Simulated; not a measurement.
Input and command of a calculation (plane waves; scalar-relativistic PAW potentials unless the input names others):

```yaml
crystal:
  lattice:
    - [1.8959994813, 1.0946558109, 10.2442632767]
    - [-1.8959994813, 1.0946558109, 10.2442632767]
    - [0.0, -2.1893116218, 10.2442632767]
  atoms:
    - { symbol: Zr, position: [0.2355784808, 0.2355784808, 0.2355784808] }
    - { symbol: Zr, position: [0.7644215192, 0.7644215192, 0.7644215192] }
    - { symbol: Zr, position: [0.0, 0.0, 0.0] }
    - { symbol: P, position: [0.617868628, 0.617868628, 0.617868628] }
    - { symbol: P, position: [0.8517891801, 0.8517891801, 0.8517891801] }
    - { symbol: P, position: [0.1482108199, 0.1482108199, 0.1482108199] }
    - { symbol: P, position: [0.382131372, 0.382131372, 0.382131372] }
basis:
  ecutwfc: 420
kpoints:
  mp_grid: { grid: [12, 12, 12] }
hamiltonian:
  xc: pbe
scf:
  occupations: { method: gaussian, width: 0.1 }
  max_iter: 50
output:
  force: true
  eigenvalues: true
  stress: true
```

```bash
dft run input.yaml --threads 2 --pin off --max-ram 5120MiB --backend cpu --events-out ev --progress --plain --runs-dir out
```

Task: What will the program do with this input?

Result: The program refuses it, because of a misspelt key (the key output.forces typed as force). With the key spelt rightly it is accepted.

Abridged log:
```
Error: YAML parse error: error: line 24 column 3: unknown field `force`, expected one of write_density, write_potential, write_potential_components, volumetric_format, write_bands, fatbands, populations, hubbard, elf, band_densities, bader, dos, optics, efg, charged_corrections, wannier, polarization, topological_invariants, transmission, current_voltage, crpa, pair_interaction, rpa_energy, embedding, core_levels, xc_energy_on_converged_density, boltztrap, local_orbitals, orbitals, eigenstates, states_by_energy, atomic_orbital_hamiltonian, active_space, given_orbital_levels, support_matrices,  ...
  --> <input>:24:3
   |
22 |   max_iter: 50
23 | output:
24 |   force: true
   |   ^ unknown field `force`, expected one of write_density, write_potential, write_potential_components, volumetric_format, write_bands, fatbands, populations, hubbard, elf, band_densities, bader, dos, optics, efg, charged_corrections, wannier, polarization, topological_invariants, transmission, current_voltage, crpa, pair_interaction, rpa_energy, embedding, core_levels, xc_energy_on_converged_density, boltztrap, local_orbitals, orbitals, eigenstates, states_by_energy, atomic_orbital_hamiltonian, active_space, given_orbital_levels, support_matrices, forces, stress, cutoff_correction, eigenv ...
25 |   eigenvalues: true
26 |   stress: true
   |
```